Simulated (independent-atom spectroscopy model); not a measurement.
## Dy₃NbO₇: electron backscattering and penetration

Material: Dy₃NbO₇, density 7.583 g/cm³ (from a DFT-relaxed cell). Monte Carlo simulation with 6000 electron tracks, free-atom Dirac elastic cross sections and the Joy-Luo stopping power; no straggling, secondaries or channelling.

Input settings:

```yaml
task: "sem"
elements: ["Dy", "Nb", "O"]
counts: [3, 1, 7]
density: 7.583   # g/cm^3
beam_energy: [3, 10, 50]   # keV
tilt: 45   # deg
```

Beam tilt 45° from the normal.

| beam (keV) | backscatter coefficient | mean exit energy / beam energy | depth holding 99 % of tracks (nm) | median deposition depth (nm) | radius holding 90 % of exits (nm) |
| --- | --- | --- | --- | --- | --- |
| 3 | 0.43 | 0.73 | 64 | 17 | 36 |
| 10 | 0.48 | 0.76 | 400 | 100 | 210 |
| 50 | 0.50 | 0.79 | 5200 | 1500 | 3000 |

Run: 1.4 s of CPU time on 1 thread of Intel(R) Xeon(R) Processor @ 2.60GHz (shared host), peak memory 0.87 GiB.
